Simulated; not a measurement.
## Energy ranking of ReBPt structures

The calculation used DFT PBE, scalar-relativistic, plane waves, PAW. Settings: cutoff 420 eV, Γ-centred meshes spaced at most about 0.3 Å⁻¹, and about 0.25 Å⁻¹ or finer for metals (2π included), Gaussian smearing. No spin polarisation.

The zero of energy is the elements' standard structures at the same level; no fitted shifts are applied.

All energies are static (0 K, no zero-point motion). The comparison covers the computed candidates alone. These runs have no spin–orbit coupling, which can matter for Pt and Re.

Invented guesses were relaxed alike, and ends that match in structure were merged. ΔE counts from the first row. Coordination counts B atoms around Pt and Re (those within 1.25 times the shortest such distance or 1.15 times the sum of covalent radii; a plus sign parts nearer from farther groups; the shortest distance is added where it is long for a bond). The ends were matched against large subsets of the Crystallography Open Database and the Materials Project, so a missing match doesn't prove that a structure is unreported.

| # | reached from | type and space group | atoms | Å³/atom | coordination | ΔE (meV/atom) | gap on mesh (eV) | in databases |
| --- | --- | --- | --- | --- | --- | --- | --- | --- |
| 1 | NaCuTe type (P4/nmm) | P4/nmm (No. 129) | 6 | 13.0 | Re 4, Pt 1 | 0 | 0.00 | no match |
| 2 | NiPRh type (P4/nmm) | P4/nmm (No. 129) | 6 | 13.0 | Re 4 from 4.0 Å, Pt 4 | 110 | 0.00 | no match |
| 3 | a relaxed cell, shaken at random and relaxed again | Amm2 (No. 38) | 3 | 12.6 | Re 2+1, Pt 4 | 185 | 0.00 | no match |
| 4 | DyCuGe type (P-6m2) | P-6m2 (No. 187) | 3 | 13.2 | Re 3, Pt 6 from 2.7 Å | 388 | 0.00 | no match |
| 5 | random cell | P4/mmm (No. 123) | 3 | 13.1 | Re 2, Pt 4 | 521 | 0.00 | no match |
| 6 | DyCoC type (P4/mmm) | P4/mmm (No. 123) | 3 | 15.2 | Re 4, Pt 8 from 3.4 Å | 602 | 0.00 | no match |

The lowest: Space group P4/nmm (No. 129), tetragonal, a = 3.956 Å, c = 4.994 Å. Re has 4 B at 2.16 Å, 4 Re at 2.80 Å and 4 Pt at 2.82 Å; B has 1 Pt at 2.11 Å and 4 Re at 2.16 Å; around Pt lie 1 B at 2.11 Å, 4 Re at 2.82 Å, 1 B at 2.88 Å, 4 Pt at 2.96 Å and 4 B at 3.02 Å. Its energy over the elements is 0.00 eV/atom. The formation energy is too near zero to say whether this cell lies below the elements. An observed structure of this formula, if there is one, may be missing.

```cif
data_structure
_symmetry_space_group_name_H-M 'P4/nmm:1'
_symmetry_Int_Tables_number 129
_cell_length_a 3.9564
_cell_length_b 3.9564
_cell_length_c 4.9943
_cell_angle_alpha 90.000
_cell_angle_beta 90.000
_cell_angle_gamma 90.000
_cell_volume 78.18
loop_
_atom_site_label
_atom_site_type_symbol
_atom_site_symmetry_multiplicity
_atom_site_Wyckoff_symbol
_atom_site_fract_x
_atom_site_fract_y
_atom_site_fract_z
_atom_site_occupancy
Re1 Re 2 b 0.00000 0.00000 0.50000 1
B1 B 2 c 0.50000 0.00000 0.32601 1
Pt1 Pt 2 c 0.50000 0.00000 0.90302 1
```

The second: Space group P4/nmm (No. 129), tetragonal, a = 2.988 Å, c = 8.766 Å. Re is surrounded by 4 Re at 2.55 Å, 4 Re at 2.99 Å and 4 Pt at 3.00 Å; B has 4 B at 2.11 Å and 4 Pt at 2.14 Å; Pt is surrounded by 4 B at 2.14 Å, 4 Pt at 2.99 Å and 4 Re at 3.00 Å. Counting B atoms around Pt and Re, the first has Re 4, Pt 1 and the second has Re 4 from 4.0 Å, Pt 4. Shaken at random and relaxed again, row 4 falls into row 3, 203 meV/atom lower, so it is a saddle point or a shallow minimum. Cells without such a test can be saddle points. Some types were kept out of the candidates beforehand, so the set may lack a known form.
